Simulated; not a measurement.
### Question
LuPd$_{3}$ (Cu3Au type, space group No. 221) is relaxed with PBEsol (plane waves, PAW). What lattice parameters of the conventional cell result?

### Answer
a = 4.018 Å.

Space group Pm-3m (Cu3Au type). The workflow started from an entry of the Crystallography Open Database (COD). Its standing as an ambient phase is unchecked. Symmetry was held in the PBEsol relaxation; whether a distortion lowers the energy is not shown. The run is not spin-polarised. Spin–orbit coupling is left out wherever it is not named.

Potentials: the later of the program's two PAW sets.
